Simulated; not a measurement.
**SrZrBr$_{3}$: checking an input**

We look at SrZrBr$_{3}$: a generated cell with substituted elements and displaced atoms (not relaxed), with 5 atoms per cell.

Method: DFT, LDA, PAW, plane waves, scalar-relativistic (development build ahead of 0.2.0).

```yaml
crystal:
  lattice:
    - [5.181942, 0.02335, 0.036174]
    - [0.02335, 4.972831, 0.070648]
    - [0.036174, 0.070648, 4.963574]
  atoms:
    - { symbol: Br, position: [0.488978, 0.99568, 0.004522] }
    - { symbol: Br, position: [0.024539, 0.509721, 0.987485] }
    - { symbol: Br, position: [0.023656, 6.7e-05, 0.517973] }
    - { symbol: Sr, position: [0.500669, 0.511447, 0.500505] }
    - { symbol: Zr, position: [0.986822, 0.011953, 0.010492] }
hamiltonian:
  xc: lda
  pseudopotentials: { kind: paw }
basis:
  ecutwfc: 420
kpoints:
  mp_grid: { grid: [4, 4, 4] }
scf:
  occupations: { method: fixed }
  lower_state_search: "off"
  max_iter: 80
output:
  forces: true
  stress: true
```

Launched as:
```sh
dft run input.yaml --threads 2 --pin off --max-ram 5120MiB --backend cpu --events-out ev --progress --plain --runs-dir out
```

Machine: 2 threads of Intel(R) Xeon(R) 6975P-C (Granite Rapids) (shared host).

Question: Does the program run this input?

Answer: No, it refuses it: inconsistent input (scf.occupations.method, magnetization): a σ = 0 step fill (method: fixed, or a smearing width below the step floor) cannot realise an odd electron count (43) without a locked total moment — the per-k integer fill puts the same N_el/2 bands in each spin channel; set magnetization.spin_polarized: true with magnetization.spin_locking.lock_magnetization: hard and an odd magnetization.initial_magnetization (the unpaired electron then fills one channel), or use a smearing method with a finite width, such as fermi_dirac

Question: What has to change?

Answer: The setting at fault is “fixed occupations”: with Fermi–Dirac smearing of 0.02 eV and the automatic number of bands the same cell converges in 7 iterations, with no gap on the k-mesh. Changes that cure it: Fermi–Dirac smearing of 0.1 eV (7 iterations, free energy shifted by -13.0 meV/atom, zero-width estimate shifted by -0.5 meV/atom, forces change by up to 0.073 eV/Å).
